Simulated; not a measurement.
Unnamed-code input:

Unnamed-code input:
```yaml
crystal:
  lattice:
    - [2.7668994145, 0.0, 0.0]
    - [-1.3834497073, 2.3962051827, 0.0]
    - [0.0, 0.0, 4.4384450731]
  atoms:
    - { symbol: Ru, position: [0.0, 0.0, 0.5] }
    - { symbol: W, position: [0.6666666667, 0.3333333333, 0.0] }
kpoints:
  mp_grid: { grid: [17, 17, 9] }
hamiltonian:
  xc: r2scan
  pseudopotentials: { kind: paw }
scf:
  occupations: { method: gaussian, width: 0.1 }
relax:
  f_tol: 0.002
  max_steps: 60
  cell: { stress_tol: 0.015 }
output: { eigenvalues: true }
```

Output (shortened):

```
Relaxation: its limit of steps is 60 (relax.max_steps)
Pseudopotentials: kind: paw
Pseudopotential: Ru, paw, valence charge 16
Pseudopotential: W, paw, valence charge 14
Functional definition: r2SCAN
Crystal: 2 atoms, lattice volume = 29.427 Å³
Basis set: ecut = 500 eV, 725 PW (Γ), exchange–correlation on 96×96×144 points (64 copies of the dense FFT grid, shifted against one another)
Bands: 19, of which v1, the nominal top of the filled ones, is band 15 counted from 1 (14 counted from 0)
Symmetry: 12 space group operations
Space group: P-6m2 (ITA 187), of the structure as read, at distance tolerance 3.1e-5 Å
k-points: 165 of 2601 (time reversal used)
PAW frozen core: Ru, regenerated for the run's functional
PAW frozen core: W, regenerated for the run's functional
Initial wavefunctions: pseudopotential atomic-orbital guess
Eigensolver: davidson
Functional: x = r2scan, c = r2scan; τ floored in thin density (d = 2e-4 eV/Å³)
all-band conjugate gradients solve this SCF's bands
SCF 1 converged in 8 iterations: F = -16287.746222 eV  dr2 = 1.14e-8
relax step   1: F+E_penalty+E_count = -16287.74622178 eV  Δ(F+E_penalty+E_count) = +0.000e0 eV  max|allowed force component| = 6.939e-18 eV/Å  Δτ_max = 0.0000 Å  P = +0.072 GPa  Ω = 29.427 Å³  (8 SCF iters, dr2 threshold 1.00e-7 eV, accepted)
density extrapolation: transplant  |δρ|_rms = 5.321e-2 e/Å³  SAD shift = 9.133e-4 e/Å³
Crystal: 2 atoms, lattice volume = 29.447 Å³
Initial density: handed on by an earlier stage of this run
Initial wavefunctions: those handed on with the density
SCF 2 converged in 6 iterations: F = -16287.746205 eV  dr2 = 2.82e-9
relax step   2: F+E_penalty+E_count = -16287.74620544 eV  Δ(F+E_penalty+E_count) = +1.634e-5 eV  max|allowed force component| = 2.089e-17 eV/Å  Δτ_max = 0.0000 Å  P = -0.141 GPa  Ω = 29.447 Å³  energy of the carried Pulay correction = -1.196e-5 eV  (6 SCF …
density extrapolation: transplant  |δρ|_rms = 5.320e-2 e/Å³  SAD shift = 6.018e-4 e/Å³
Crystal: 2 atoms, lattice volume = 29.434 Å³
SCF 3 converged in 9 iterations: F = -16287.746219 eV  dr2 = 6.29e-14
relax step   3: F+E_penalty+E_count = -16287.74621934 eV  Δ(F+E_penalty+E_count) = +2.438e-6 eV  max|allowed force component| = 2.082e-17 eV/Å  Δτ_max = 0.0000 Å  P =  0.000 GPa  Ω = 29.434 Å³  energy of the carried Pulay correction = -4.055e-6 eV  (9 SCF iters, accepted)
Crystal: 2 atoms, lattice volume = 29.434 Å³
Initial wavefunctions: pseudopotential atomic-orbital guess (no wavefunctions were taken with the density)
SCF 4 converged in 6 iterations: F = -16287.746225 eV  dr2 = 3.89e-13
relax step   4: F+E_penalty+E_count = -16287.74622513 eV  Δ(F+E_penalty+E_count) = -5.796e-6 eV  max|allowed force component| = 2.139e-17 eV/Å  Δτ_max = 0.0000 Å  P =  0.000 GPa  Ω = 29.434 Å³  stress off target by 8.24e-4 GPa  SCF on the basis re-selected at …
SCF converged after 6 iterations
Stability not checked: this state was not tested for a lower state beside it, because too few of the mixer's solves of this state at the end of the SCF gave a …
Free energy (F): -16287.746225 eV
Harris-Foulkes:  -16287.746225 eV  (|F-HF|=7.28e-12)
Internal energy: -16287.737137 eV  (E = F + TS)
E sigma→0 (E₀):  -16287.741681 eV
Entropy (-TS):   -0.009088 eV (-4.544 meV/atom)
Fermi energy:    22.415954 eV
--- Per-component energies (eV) ---
  E_band       = -165.574830
  E_kinetic    = 965.608574
  E_local      = -1913.984119  (includes V_loc(G=0)·N_el)
  E_nonlocal   = 344.669277
  E_hartree    = 647.319388
  E_xc         = -433.336790
  E_vxc        = -527.210413  (∫ρ·V_xc dr)
  E_paw        = -12072.193025  (= ΣΔE_a)
  E_vpaw       = -361.710204  (= ΣTr[D̂ρ^β])
  E_aug_tail   = 0.000042  (compensation charges beyond the density's cutoff)
  E_vtau       = 32.413216  (kinetic-family band-sum trace: ∫τ·v_τ [+ j·A + Jᵃ·Aᵃ] dr)
  E_ewald      = -3824.921580
  E_core_change = -0.898904  (= ΣΔE_core)
  E_smearing   = -0.009088  (= −TS)
  E_closure    = 0.000000  (closes the sum)
  Σ components = -16287.746225   (vs F -16287.746225, Δ=0.00e0)
--- Forces (eV/Å), atoms counted from 1 ---
  atom   1  Ru     0.00000000     0.00000000     0.00000000
  atom   2  W      0.00000000     0.00000000     0.00000000
  max |Σ_I F_I| component: 1.39e-17 eV/Å
--- Stress (GPa, compression-positive) ---
        0.000176       0.000000       0.000000
        0.000000       0.000176       0.000000
        0.000000       0.000000      -0.000824
  P = ⅓ Tr σ = -0.0002 GPa (-0.002 kbar)
  The stress holds the Pulay correction. Without it, at fixed plane waves, as pw.x and ABINIT print it: P = -0.0967 GPa
  The stress includes an estimate of the error left by incomplete SCF convergence (largest component 0.0000 GPa).
--- Band table (eV; the first three rows and the last of 165) ---
  k-point 0: bands = ["-53.0463", "-52.2084", "-21.4803", "-21.1068", "-21.1068", "-16.6763", "-16.0036", "-16.0036", "13.4741", "16.5419", "20.5078", "20.5078", "21.0253", "22.0236", "22.0236", "22.3739", "22.3739", "23.6301", "26.3822"]
  k-point 1: bands = ["-53.0453", "-52.2096", "-21.4722", "-21.1067", "-21.1067", "-16.6893", "-16.0039", "-16.0039", "13.6116", "16.5757", "20.4680", "20.4680", "20.9277", "21.8144", "21.8144", "22.6554", "22.6554", "23.2463", "26.3982"]
  k-point 2: bands = ["-53.0427", "-52.2126", "-21.4515", "-21.1063", "-21.1063", "-16.7222", "-16.0045", "-16.0045", "14.0001", "16.6524", "20.3886", "20.3886", "20.6567", "21.5256", "21.5256", "22.3645", "23.1297", "23.1297", "26.4111"]
  k-point 164: bands = ["-52.9071", "-52.1189", "-21.6084", "-21.5212", "-21.3256", "-16.9322", "-16.7812", "-16.5372", "18.0458", "18.3166", "18.8737", "19.0709", "20.0797", "20.9291", "22.4840", "22.8518", "24.9521", "26.4552", "30.6183"]
  band table: 19 of 19 bands, residual norms ≤ 1.0e-3 eV
--- Relaxed structure (3 steps of the walk, 2 accepted, 1 SCFs on fresh bases) ---
  F+E_penalty+E_count = -16287.74622513 eV   max|allowed force component| = 2.139e-17 eV/Å   (the final SCF, on the basis selected at the relaxed cell)
to start a new deck from the relaxed geometry:
  cell:  # Å, volume = 29.4338 Å³
    - [2.7671698299037875, 2.8870318153757646e-11, 0.0]
    - [-1.3835849149768962, 2.3964393692681085, 0.0]
    - [0.0, 0.0, 4.438584702489729]
  atoms:
    - { symbol: Ru, position: [-2.7755575615628914e-17, 0.0, 0.5] }
    - { symbol: W, position: [0.6666666666666666, 0.3333333333333333, 0.0] }
```

Cost: around 40 core-seconds (rough) on shared cores.

The workflow started from a Materials Project entry (that database holds measured and hypothetical structures alike); the Crystallography Open Database copy checked does not list it. With Ru and W taken as one species the cell has the higher symmetry P6_3/mmc, so it may be an ordered model of a mixed-site phase. Its standing as an ambient phase is unchecked. The cell was relaxed with r²SCAN under the symmetry of its start; whether a distortion lowers the energy is not shown. No spin polarisation was allowed. Spin–orbit coupling is left out wherever it is not named.

Potentials: the later of the program's two PAW sets.

The unnamed code is a plane-wave DFT program.
